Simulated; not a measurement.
SiO2 in space group P4_12_12 (No. 92; Si on 4a, O on 8b) at seven volumes, LDA (plane waves, PAW), shape and atoms relaxed at each. One row is withheld.

```tsv
V (Å³/atom)	P (GPa)	gap on the k-mesh (eV)
12.745	?	?
13.165	0.78	5.66
13.585	0.36	5.60
14.005	-0.01	5.55
14.425	-0.35	5.50
14.845	-0.62	5.46
15.265	-0.94	5.42
```

Q: Fit the shown pressures and predict the withheld one.

A: P = (3/2)B₀(x^(7/2) − x^(5/2))[1 + (3/4)(B′ − 4)(x − 1)] with x = (V₀/V)^(2/3). Least squares on the six rows gives V₀ = 13.998 Å³/atom, B₀ = 11.8 GPa, B′ = 2.24. At V = 12.745, x = 1.0645 and P = 1.22 GPa. The run itself gave 1.32 GPa. The relaxations had a stress tolerance of 0.05 GPa, and the pressures scatter slightly about a smooth curve (see the last two rows), so B′ is only loosely fixed and shouldn't be read as a property of the crystal.

Q: Do the same for the gap.

A: A parabola in y = ln(V/V₀) gives E_g = 5.55 + (-1.7)y + (2)y² eV; at y = -0.0938 that is 5.72 eV. The run gave 5.71 eV.

The cell was relaxed with LDA under the symmetry of its start; phonons on a q-mesh show no instability.

Potentials: the later of the program's two PAW sets.
